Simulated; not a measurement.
Question: Al3Ni2 (La2O3 or Ni2Al3 type, P-3m1) is relaxed with DFT-r²SCAN with PAW potentials. What lattice parameters of the conventional cell result?

Answer: a = 4.008 Å, c = 4.858 Å.

Question: Give the free coordinates with the occupied sites.

Answer: In one choice of origin and axes:

| atom | site | symmetry | x | y | z |
|---|---|---|---|---|---|
| Al | 1a | -3m. | 0.0000 | 0.0000 | 0.0000 |
| Al | 2d | 3m. | 0.6667 | 0.3333 | 0.3517 |
| Ni | 2d | 3m. | 0.3333 | 0.6667 | 0.1462 |

The workflow started from a Materials Project entry (that database holds measured and hypothetical structures alike); the Crystallography Open Database copy checked does not list it. Its standing as an ambient phase is unchecked. Symmetry was held in the r²SCAN relaxation; whether a distortion lowers the energy is not shown. The run is not spin-polarised. Axis ratios of metals converge slowly with the k-mesh, so a and c are less sure than the volume.

Potentials: the later of the program's two PAW sets.
